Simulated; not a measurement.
TiPt$_{3}$ (Cu3Au type), relaxed and computed with several functionals (plane waves, PAW).

```tsv
functional	a (Å)	ΔH_f (eV/atom)	B₀ by P(V) fit (GPa)
PBE	3.948	-0.86	235
LDA	[?]	[?]	[?]
PBEsol	3.899	-0.88	266
```

Question: What belongs in the gaps?

Answer: 
- LDA, a (Å): 3.873
- LDA, ΔH_f (eV/atom): -0.90
- LDA, B₀ by P(V) fit (GPa): 283

All cells were relaxed under the symmetry of their starts (and spin orders); stability against distortions was not tested throughout. Rows with no word on spin ran without spin polarisation. Spin–orbit coupling is left out wherever it is not named.

Potentials: the later of the program's two PAW sets.

The program is a plane-wave DFT code.

Formation energies count from the lowest solids of the elements computed at the same level, not from gases.
